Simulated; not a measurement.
O, first-principles data

O:
```
CELL_PARAMETERS angstrom
     -1.24333     1.24333     1.24333
      1.24333    -1.24333     1.24333
      1.24333     1.24333    -1.24333
ATOMIC_POSITIONS crystal
  O  0.00000 0.00000 0.00000
```
Starting moments (μB, in the order of the atoms O): 0.1.

Space group Im-3m (No. 229), bcc (W type); conventional cell a = b = c = 2.4867 Å, α = β = γ = 90.00°.

Method: plane-wave PAW PBE+D3(BJ). Structure relaxed to zero pressure with the same functional. Other levels are named where they apply.

Cell and energy:

| Quantity | Result |
|---|---|
| Volume per atom | 7.69 Å³ |
| Density | 3.46 g/cm³ |

Electronic structure:

| Property | Result |
|---|---|
| Electronic character | metallic (no gap) |
| Density of states at the Fermi level | 0.90 states/eV per atom (mean over ±0.08 eV) |

Magnetism:

| Property | Result |
|---|---|
| Magnetic order | ferromagnetic |
| Net moment | 0.13 μB per atom (23×23×23 k-mesh) |

This weak moment is not robust: on an 18×18×18 k-mesh, at nearly the same volume (7.67 Å³ per atom), a ferromagnetic start ends with no net moment.

Mechanics:

| Property | Result |
|---|---|
| Bulk modulus (Birch–Murnaghan fit) | 157 GPa |
| Pressure derivative B′ | 5.1 |
| Elastic constants (relaxed ions, GPa) | C11 = 315, C12 = 75.2, C44 = -155 |
| Mechanical stability | unstable (C has a negative eigenvalue) |

A made-up cell: these elements were put on the sites of a structure type; neither database checked (COD, Materials Project) lists it. It is not the usual solid phase (space group No. 12). Symmetry was held in the PBE+D3(BJ) relaxation. Spin order of the final state: ferromagnetic, the only order run, not a proven ground state. The substance is a gas or liquid at ambient conditions. No Hubbard U is applied. As this level gives no gap, shear constants depend on the k-mesh and smearing (Fermi–Dirac, 0.1 eV here).

Potentials: the later of the program's two PAW sets.
